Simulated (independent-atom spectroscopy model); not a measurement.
**X-ray reflectivity of MoSe₂ / Si**

Calculated: specular X-ray reflectivity by Parratt recursion with Névot-Croce roughness and Henke factors; no beam divergence or background; θ is the grazing angle of incidence, not 2θ. Photon energy 17479.3 eV; layers from the top.

```csv
layer,density (g/cm³),thickness (nm),roughness of its top (nm)
MoSe₂,6.27,37.8,0.8
Si,2.33,substrate,0.2
```

(θ (°), log₁₀ R): (0.060, -0.02), (0.070, -0.02), (0.080, -0.03), (0.090, -0.03), (0.100, -0.04), (0.110, -0.04), (0.120, -0.05), (0.130, -0.07), (0.140, -0.09), (0.150, -0.16), (0.160, -0.55), (0.170, -0.68), (0.180, -0.94), (0.190, -1.58), (0.200, -1.14), (0.210, -1.28), (0.220, -2.00), (0.230, -1.88), (0.240, -1.56), (0.250, -1.71), (0.260, -2.39), (0.270, -2.48), (0.280, -1.99), (0.290, -1.98), (0.300, -2.39), (0.310, -3.29), (0.320, -2.57), (0.330, -2.28), (0.340, -2.39), (0.350, -2.96), (0.360, -3.69), (0.370, -2.80), (0.380, -2.59), (0.390, -2.75), (0.400, -3.39), (0.410, -4.03), (0.420, -3.08), (0.430, -2.88), (0.440, -3.04), (0.450, -3.69)

The reflectivity stays below one half from 0.16° on. Away from its ends the grid shows 6 minima deeper than 0.02 in log₁₀ R, and log₁₀ R is -3.7 at 0.45°.
